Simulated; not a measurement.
PtSe₂:
```cif
data_PtSe2
_chemical_formula_sum 'Pt1 Se2'
_space_group_name_H-M_alt 'P 1'
_space_group_IT_number 1
_cell_length_a 3.75173
_cell_length_b 3.75173
_cell_length_c 6.47774
_cell_angle_alpha 90.000
_cell_angle_beta 90.000
_cell_angle_gamma 120.000
loop_
_space_group_symop_operation_xyz
  'x, y, z'
loop_
_atom_site_label
_atom_site_type_symbol
_atom_site_fract_x
_atom_site_fract_y
_atom_site_fract_z
_atom_site_occupancy
Pt1 Pt 0.00000 0.00000 0.00000 1
Se1 Se 0.66667 0.33333 0.79831 1
Se2 Se 0.33333 0.66667 0.20169 1
```

Relaxed with the unnamed program at the PBE level (PAW). Indices refer to the conventional cell of P-3m1, a = b = 3.752 Å, c = 6.478 Å, α = β = 90.00°, γ = 120.00°.

**Question.** Simulate the powder diffraction pattern (Cu Kα, λ = 1.54184 Å; lines above 1 %) up to 2θ = 90°.

**Answer.** Simulated powder pattern, Cu Kα, λ = 1.54184 Å (kinematic, ideal powder, no thermal factors, no anomalous dispersion; the 30 strongest lines at most, above 1 %, up to 2θ = 90°):

| 2θ (°) | d (Å) | I/Imax (%) | hkl |
|---|---|---|---|
| 13.67 | 6.478 | 100 | (0001) |
| 27.45 | 3.249 | 13 | (1 0 -1 0) |
| 27.54 | 3.239 | 1.3 | (0002) |
| 30.79 | 2.904 | 71 | (0 1 -1 1)+(1 0 -1 1) |
| 39.28 | 2.294 | 59 | (0 1 -1 2)+(1 0 -1 2) |
| 48.53 | 1.876 | 27 | (1 1 -2 0) |
| 50.66 | 1.802 | 23 | (1 1 -2 1) |
| 50.77 | 1.798 | 28 | (1 0 -1 3)+(0 1 -1 3) |
| 56.66 | 1.625 | 1.9 | (2 0 -2 0) |
| 56.71 | 1.623 | 1.3 | (1 1 -2 2) |
| 56.85 | 1.619 | 2.9 | (0004) |
| 58.58 | 1.576 | 12 | (2 0 -2 1)+(0 2 -2 1) |
| 64.13 | 1.452 | 14 | (2 0 -2 2)+(0 2 -2 2) |
| 64.27 | 1.449 | 8.5 | (1 0 -1 4)+(0 1 -1 4) |
| 72.86 | 1.298 | 9.7 | (0 2 -2 3)+(2 0 -2 3) |
| 73.03 | 1.296 | 2.7 | (0005) |
| 77.77 | 1.228 | 1.6 | (2 1 -3 0) |
| 77.94 | 1.226 | 7.0 | (1 1 -2 4) |
| 79.43 | 1.207 | 9.9 | (1 2 -3 1)+(2 1 -3 1) |
| 79.68 | 1.203 | 1.5 | (0 1 -1 5)+(1 0 -1 5) |
| 84.35 | 1.148 | 14 | (1 2 -3 2)+(2 1 -3 2) |
| 84.47 | 1.147 | 4.1 | (0 2 -2 4)+(2 0 -2 4) |

The cell was relaxed with PBE under the symmetry of its start. The run is not spin-polarised. The volume lies over 15 % above that of the usual cell of this phase: another minimum, or an error of the functional. A crystal of weakly bound layers computed without a dispersion correction: the cell and the soft elastic constants depend strongly on that. Scalar-relativistic: spin–orbit coupling is off unless named, which matters more the heavier the elements.

Potentials: the earlier of the program's two PAW sets.
